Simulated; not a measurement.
Total density of states per atom from PBEsol in a plane-wave PAW code, in 0.25 eV bins, energy from the Fermi level:

```
E (eV) | states/eV/atom
    -7.85 |  0.02
    -7.60 | # 0.04
    -7.35 | # 0.05
    -7.10 | # 0.06
    -6.85 | # 0.07
    -6.60 | # 0.08
    -6.35 | # 0.10
    -6.10 | ## 0.11
    -5.85 | ## 0.12
    -5.60 | ## 0.14
    -5.35 | ## 0.16
    -5.10 | ### 0.19
    -4.85 | ### 0.23
    -4.60 | #### 0.31
    -4.35 | ######### 0.61
    -4.10 | ######### 0.62
    -3.85 | ########## 0.67
    -3.60 | ########### 0.76
    -3.35 | ############ 0.85
    -3.10 | ############## 1.02
    -2.85 | ################ 1.13
    -2.60 | ########## 0.72
    -2.35 | ####### 0.46
    -2.10 | ##### 0.36
    -1.85 | ##### 0.35
    -1.60 | ##################### 1.49
    -1.35 | ############################## 2.12
    -1.10 | ################### 1.36
    -0.85 | ################## 1.27
    -0.60 | ################### 1.30
    -0.35 | ########################## 1.86
    -0.10 | ###################### 1.52
     0.15 | ############### 1.08
     0.40 | ############ 0.87
     0.65 | ######## 0.60
     0.90 | ##### 0.34
     1.15 | #### 0.32
     1.40 | #### 0.31
     1.65 | #### 0.31
     1.90 | ####### 0.48
     2.15 | ######### 0.64
     2.40 | ########## 0.69
     2.65 | ########## 0.73
     2.90 | ########### 0.80
     3.15 | ############# 0.90
     3.40 | ############### 1.02
     3.65 | ############### 1.04
     3.90 | ################ 1.11
     4.15 | ################ 1.12
     4.40 | ############### 1.05
     4.65 | ################## 1.25
```

**Question.** Pick the material that matches.
(A) Ta, bcc (W type)
(B) Ge, diamond
(C) Ba, bcc (W type)
(D) Hf, hcp (Mg type)

**Answer.** A, Ta, bcc (W type). Within 0.5 eV of the Fermi level: Ta 5d 85 %, Ta 6s 8 %, outside the projected shells 5 %. Projections are on Löwdin-orthogonalised atomic valence shells; empty p or d shells of many metals are not among them.

Space group Im-3m (bcc (W type)). Symmetry was held in the PBEsol relaxation. The run is not spin-polarised. Scalar-relativistic: spin–orbit coupling is off unless named, which matters more the heavier the elements.

Potentials: the earlier of the program's two PAW sets. The files were generated under PBE; for other functionals the program regenerates the frozen cores, and for LDA and PBEsol the local potential too.
